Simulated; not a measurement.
Input:

TiRh:
```cif
data_RhTi
_chemical_formula_sum 'Ti1 Rh1'
_space_group_name_H-M_alt 'P4/mmm'
_space_group_IT_number 123
_space_group_name_Hall '-P 4 2'
_cell_length_a 2.96556
_cell_length_b 2.96556
_cell_length_c 3.40737
_cell_angle_alpha 90.000
_cell_angle_beta 90.000
_cell_angle_gamma 90.000
loop_
_atom_site_label
_atom_site_type_symbol
_atom_site_symmetry_multiplicity
_atom_site_Wyckoff_symbol
_atom_site_fract_x
_atom_site_fract_y
_atom_site_fract_z
_atom_site_occupancy
Ti1 Ti 1 d 0.50000 0.50000 0.50000 1
Rh1 Rh 1 a 0.00000 0.00000 0.00000 1
```

This is the PBE-relaxed structure.

Q: All from plane-wave PAW PBE, unless another level is named. Predict the formation energy from the elements (no fitted shifts).

A: -0.74 eV/atom.

Q: And the density of states at the Fermi level?

A: 1.4 states/eV per atom (mean over ±0.08 eV).

Q: And the gap with spin–orbit coupling?

A: none (metallic).

The first step of the workflow began from a Materials Project structure, measured or hypothetical; the Crystallography Open Database files this formula in space group No. 123, but the cells were not matched. Its standing as an ambient phase is unchecked. The PBE relaxation kept the symmetry of its start; of distortions, only those at the zone centre were tested. No spin polarisation was allowed. The references are the lowest solids computed at this level, not always the standard phases. Scalar-relativistic: spin–orbit coupling is off unless named, which matters more the heavier the elements.

Potentials: the later of the program's two PAW sets.
